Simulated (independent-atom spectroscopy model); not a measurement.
Calculated for a thin film: kinematic factor at the mean atomic weight, Rutherford cross section in the laboratory frame with L'Ecuyer screening, area = atoms × cross section. Energy loss, isotope splitting and nuclear resonances are left out, resolution is ideal, and atoms about as light as the ion give no peak. Conditions: 2 MeV ⁴He ions, scattering angle 170°.

Q: Which composition gives this spectrum?

```tsv
energy (keV)	relative intensity
1527	95.6
1672	100.0
```

In this model the signal per atom, relative to the largest, is 0.478 for the peak at 1527, 1.00 for the peak at 1672.

A. YCo₃
B. YCo₂
C. Y₄Co₃
D. Y₂Co₇

A: B. Assignments: 1527 Co, 1672 Y. Intensity over signal per atom gives Co 95.6/0.478 ≈ 200, Y 100.0/1.00 ≈ 100, in the ratio 2 : 1.
